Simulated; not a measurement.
Relaxed-ion elastic tensor of AgI (rock salt, space group No. 225) in GPa (Voigt order), the unnamed program at the PBEsol level (PAW); density 7.27 g/cm³, 26.80 Å³ per atom.

```
74.1  33.5  33.5   0.0   0.0   0.0
33.5  74.1  33.5   0.0   0.0   0.0
33.5  33.5  74.1   0.0   0.0   0.0
 0.0   0.0   0.0  10.9   0.0   0.0
 0.0   0.0   0.0   0.0  10.9   0.0
 0.0   0.0   0.0   0.0   0.0  10.9
```

Is the crystal mechanically stable?

Yes: the smallest eigenvalue of C is 10.9 GPa.

Work out the Voigt, Reuss and Hill averages.

K_V = 47.0, K_R = 47.0, K_H = 47.0; G_V = 14.7, G_R = 13.4, G_H = 14.0 GPa.

Give Young's modulus, Poisson's ratio, Pugh's ratio and the universal anisotropy index.

E = 9KG/(3K + G) = 38.2 GPa; ν = 0.36; K/G = 3.36 (ductile by the Pugh limit of 1.75); A_U = 5G_V/G_R + K_V/K_R − 6 = 0.49.

Estimate the sound speeds and the Debye temperature.

v_l = √((K + 4G/3)/ρ) = 3010 m/s, v_t = √(G/ρ) = 1390 m/s, mean 1560 m/s; Θ = (h/k)(3n/4πV)^(1/3) v_m = 156 K.

Give the Zener ratio and Young's modulus along [100], [110] and [111].

A = 2C44/(C11 − C12) = 0.53; 1/E = S11 − 2(S11 − S12 − S44/2)Γ with Γ = 0, 1/4, 1/3 gives 53.3, 33.9, 30.3 GPa.

Solve the Christoffel equation for the three sound speeds along [100], [110], [111].

Eigenvalues of C_ijkl n_j n_l equal ρv². In km/s, slowest first: [100] 1.22, 1.22, 3.19; [110] 1.22, 1.67, 2.98; [111] 1.54, 1.54, 2.91.

Space group Fm-3m (rock salt). This is a known high-pressure phase of the composition, computed here at zero pressure and temperature. The PBEsol relaxation kept the symmetry of its start; its stability against distortions is not shown here. No spin polarisation was allowed. Spin–orbit coupling is left out wherever it is not named.

Potentials: the later of the program's two PAW sets.
